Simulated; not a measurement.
A run. Input:

Input:
```yaml
crystal:
  lattice:
    - [0.0, 4.9086797395, 5.9373814107]
    - [3.0074826232, 0.0, 5.9373814107]
    - [3.0074826232, 4.9086797395, 0.0]
  atoms:
    - { symbol: Cd, position: [0.5657121813, 0.9342878187, 0.5657121813] }
    - { symbol: Cd, position: [0.9342878187, 0.5657121813, 0.9342878187] }
    - { symbol: Cd, position: [0.6842878187, 0.3157121813, 0.6842878187] }
    - { symbol: Cd, position: [0.3157121813, 0.6842878187, 0.3157121813] }
    - { symbol: Si, position: [0.25, 0.25, 0.25] }
    - { symbol: Si, position: [0.0, 0.0, 0.0] }
    - { symbol: O, position: [0.2723464759, 0.3752195918, 0.4358156363] }
    - { symbol: O, position: [0.3752195918, 0.2723464759, 0.9166182961] }
    - { symbol: O, position: [0.9166182961, 0.4358156363, 0.3752195918] }
    - { symbol: O, position: [0.4358156363, 0.9166182961, 0.2723464759] }
    - { symbol: O, position: [0.9776535241, 0.8747804082, 0.8141843637] }
    - { symbol: O, position: [0.8747804082, 0.9776535241, 0.3333817039] }
    - { symbol: O, position: [0.3333817039, 0.8141843637, 0.8747804082] }
    - { symbol: O, position: [0.8141843637, 0.3333817039, 0.9776535241] }
kpoints:
  mp_grid: { grid: [6, 6, 6] }
  band_path:
    path:
      - [[0.0, 0.0, 0.0], [0.5, 0.0, 0.5], [1.0, 0.5, 0.5], [0.5, 0.5, 0.0], [0.0, 0.0, 0.0], [0.0, 0.4079902858, 0.4079902858]]  # Γ-Y-T-Z-Γ-Σ_0
      - [[1.0, 0.5920097142, 0.5920097142], [1.0, 0.5, 0.5]]  # U_0-T
      - [[0.5, 0.0, 0.5], [0.5, 0.2202978106, 0.7202978106]]  # Y-C_0
      - [[0.5, 0.7797021894, 0.2797021894], [0.5, 0.5, 0.0]]  # A_0-Z
      - [[0.0, 0.0, 0.0], [0.5, 0.5, 0.5]]  # Γ-L
      - [VBM, CBM]
    npoints: 7
hamiltonian:
  xc: r2scan
  pseudopotentials: { paw: { folder: ./paw }, kind: paw }
scf:
  n_extra_bands: 28
  convergence: { dr2_threshold: 0.0000000001 }
  occupations: { method: fixed }
checkpoint: { write: static.run }
output:
  forces: true
  stress: true
  eigenvalues: true
  cutoff_correction: 700 eV
  dos:
    e_range: [-15.0, 12.0]
    de: 0.05
    nscf_kmesh: { grid: [9, 9, 9] }
    projected: { site_lists: { cell: [Cd, O, Si] } }
```

Output (shortened):

```
Pseudopotential: Cd, paw, valence charge 20
Pseudopotential: Si, paw, valence charge 4
Pseudopotential: O, paw, valence charge 6
Functional definition: r2SCAN
Crystal: 14 atoms, lattice volume = 175.304 Å³
Basis set: ecut = 500 eV, 4443 PW (Γ), exchange–correlation on 240×200×180 points (64 copies of the dense FFT grid, shifted against one another)
Bands: 96, of which v1, the nominal top of the filled ones, is band 68 counted from 1 (67 counted from 0)
Symmetry: 8 space group operations
Space group: Fddd (ITA 70), of the structure as read, at distance tolerance 5.6e-5 Å
k-points: 46 of 216
SCF iter   1: F=—  HF=-38911.116804 eV  |F-HF|=—  |Δ(HF+E_count)|=         —  Δρ=9.50e-2  dr2=1.44e1  dr2_τ=7.21e-1  ethr=3.10e-3  ⟨swp⟩=5.0  Hψ=15443  notcnv=0  defer=1194
preconditioner: auto → Resta (q_TF=auto, 2.615 Å⁻¹)
SCF iter   2: F=—  HF=-38907.747319 eV  |F-HF|=—  |Δ(HF+E_count)|=    3.37e0  Δρ=3.83e-2  dr2=2.11e0  dr2_τ=2.65e-1  ethr=3.10e-3  ⟨swp⟩=3.0  Hψ=8514  notcnv=0  defer=1181
SCF iter   3: F=—  HF=-38907.916071 eV  |F-HF|=—  |Δ(HF+E_count)|=   1.69e-1  Δρ=1.38e-2  dr2=2.30e-1  dr2_τ=1.11e-2  ethr=1.55e-3  ⟨swp⟩=2.0  Hψ=5128  notcnv=0  defer=1189
SCF iter   4: F=—  HF=-38907.970669 eV  |F-HF|=—  |Δ(HF+E_count)|=   5.46e-2  Δρ=2.21e-3  dr2=5.50e-3  dr2_τ=5.10e-4  ethr=1.69e-4  ⟨swp⟩=2.7  Hψ=8062  notcnv=0  defer=1184
SCF iter   5: F=—  HF=-38907.972601 eV  |F-HF|=—  |Δ(HF+E_count)|=   1.93e-3  Δρ=7.61e-4  dr2=7.67e-4  dr2_τ=9.89e-5  ethr=4.04e-6  ⟨swp⟩=2.0  Hψ=5861  notcnv=0  defer=1196
SCF iter   6: F=—  HF=-38907.972503 eV  |F-HF|=—  |Δ(HF+E_count)|=   9.79e-5  Δρ=2.74e-4  dr2=9.72e-5  dr2_τ=1.28e-5  ethr=5.64e-7  ⟨swp⟩=2.0  Hψ=5861  notcnv=0  defer=1195
SCF iter   7: F=—  HF=-38907.972501 eV  |F-HF|=—  |Δ(HF+E_count)|=   1.81e-6  Δρ=5.16e-5  dr2=3.89e-6  dr2_τ=3.24e-7  ethr=7.15e-8  ⟨swp⟩=2.0  Hψ=5769  notcnv=0  defer=1039
SCF iter   8: F=—  HF=-38907.972571 eV  |F-HF|=—  |Δ(HF+E_count)|=   6.98e-5  Δρ=9.41e-6  dr2=1.34e-7  dr2_τ=9.41e-9  ethr=2.86e-9  ⟨swp⟩=2.0  Hψ=5536  notcnv=0  defer=1039
SCF iter  10: F=-38907.972571 eV  HF=-38907.972571 eV  |F-HF|=2.18e-11  |Δ(HF+E_count)|=   1.22e-9  Δρ=1.95e-7  dr2=6.04e-11  dr2_τ=4.49e-12  ethr=1.00e-12  ⟨swp⟩=12.0  Hψ=29477  notcnv=0
SCF 1 converged in 10 iterations: F = -38907.972571 eV  dr2 = 6.04e-11
NSCF: frozen V_eff on 46 k-points
NSCF: frozen V_eff on 46 k-points
NSCF: frozen V_eff on 46 k-points
NSCF: frozen V_eff on 46 k-points
NSCF: frozen V_eff on 35 k-points
NSCF: frozen V_eff on 11 k-points
NSCF: frozen V_eff on 11 k-points
NSCF: frozen V_eff on 11 k-points
NSCF: frozen V_eff on 4 k-points
NSCF: frozen V_eff on 76 k-points
NSCF: frozen V_eff on 125 k-points
SCF converged after 10 iterations
Free energy (F): -38907.972571 eV
Harris-Foulkes:  -38907.972571 eV  (|F-HF|=2.18e-11)
Internal energy: -38907.972571 eV  (E = F + TS)
E sigma→0 (E₀):  -38907.972571 eV
Estimated correction to a cutoff of 700 eV: -0.054578 eV
Fermi energy:    8.529381 eV
--- Per-component energies (eV) ---
  E_band       = -1844.273816
  E_kinetic    = 3224.700623
  E_local      = -15966.169802  (includes V_loc(G=0)·N_el)
  E_nonlocal   = 954.472937
  E_hartree    = 7157.882840
  E_xc         = -1271.768448
  E_vxc        = -1791.504848  (∫ρ·V_xc dr)
  E_paw        = -18853.195208  (= ΣΔE_a)
  E_vpaw       = -2697.545101  (= ΣTr[D̂ρ^β])
  E_aug_tail   = 0.002283  (compensation charges beyond the density's cutoff)
  E_vtau       = 116.004429  (kinetic-family band-sum trace: ∫τ·v_τ [+ j·A + Jᵃ·Aᵃ] dr)
  E_ewald      = -14151.230341
  E_core_change = -2.667454  (= ΣΔE_core)
  E_smearing   =  0.000000  (= −TS)
  E_closure    = 0.000000  (closes the sum)
  Σ components = -38907.972571   (vs F -38907.972571, Δ=0.00e0)
  [band-id]    e_kinetic+e_local+e_nonlocal+2·e_hartree+e_vxc+e_vpaw+e_augmentation_tail+e_vtau = -1844.273799   (vs E_band -1844.273816, Δ=1.70e-5)
--- Forces (eV/Å), atoms counted from 1 ---
  atom   1  Cd     0.00000000    -0.00008701     0.00000000
  atom   2  Cd     0.00000000     0.00008701     0.00000000
  atom   3  Cd     0.00000000     0.00008701     0.00000000
  atom   4  Cd     0.00000000    -0.00008701     0.00000000
  atom   5  Si     0.00000000     0.00000000     0.00000000
  atom   6  Si     0.00000000     0.00000000     0.00000000
  atom   7  O      0.00068401     0.00000356     0.00001389
  atom   8  O     -0.00068401    -0.00000356     0.00001389
  atom   9  O      0.00068401    -0.00000356    -0.00001389
  atom  10  O     -0.00068401     0.00000356    -0.00001389
  atom  11  O     -0.00068401    -0.00000356    -0.00001389
  atom  12  O      0.00068401     0.00000356    -0.00001389
  atom  13  O     -0.00068401     0.00000356     0.00001389
  atom  14  O      0.00068401    -0.00000356     0.00001389
  max |Σ_I F_I| component: 5.20e-18 eV/Å
--- Stress (GPa, compression-positive) ---
        0.000766       0.000000       0.000000
        0.000000       0.004705       0.000000
        0.000000       0.000000      -0.003821
  P = ⅓ Tr σ = 0.0006 GPa (0.006 kbar)
--- Band table (eV; the first three rows and the last of 46) ---
  k-point 0: bands = ["-94.1770", "-94.1768", "-94.1765", "-94.1765", "-54.4237", "-54.4236", "-54.4219", "-54.4215", "-54.3796", "-54.3794", "-54.3714", "-54.3713", "-54.2786", "-54.2771", "-54.2751", "-54.2743", "-11.1187", "-10.6876", "-9.6685", "-9.6151", …
  k-point 1: bands = ["-94.1770", "-94.1768", "-94.1766", "-94.1765", "-54.4236", "-54.4236", "-54.4220", "-54.4216", "-54.3790", "-54.3789", "-54.3719", "-54.3718", "-54.2784", "-54.2771", "-54.2751", "-54.2745", "-11.0722", "-10.6998", "-9.6593", "-9.6468", …
  k-point 2: bands = ["-94.1769", "-94.1767", "-94.1766", "-94.1766", "-54.4234", "-54.4234", "-54.4222", "-54.4219", "-54.3775", "-54.3774", "-54.3734", "-54.3733", "-54.2780", "-54.2769", "-54.2755", "-54.2747", "-10.9603", "-10.7323", "-9.7284", "-9.6340", …
  k-point 45: bands = ["-94.1769", "-94.1769", "-94.1765", "-94.1765", "-54.4237", "-54.4237", "-54.4217", "-54.4217", "-54.3795", "-54.3795", "-54.3713", "-54.3713", "-54.2768", "-54.2768", "-54.2757", "-54.2757", "-10.8759", "-10.8759", "-9.5831", …
```

Cost: very roughly 12 core-minutes on shared cores.

The first step of the workflow began from a Materials Project structure, measured or hypothetical; the Crystallography Open Database copy checked does not list it. Its standing as an ambient phase is unchecked. The cell was relaxed with r²SCAN under the symmetry of its start; its stability against distortions is not shown here. Spin–orbit coupling is left out wherever it is not named.

Potentials: the earlier of the program's two PAW sets. The files were generated under PBE; for other functionals the program regenerates the frozen cores, and for LDA and PBEsol the local potential too.

The program is a plane-wave DFT code.
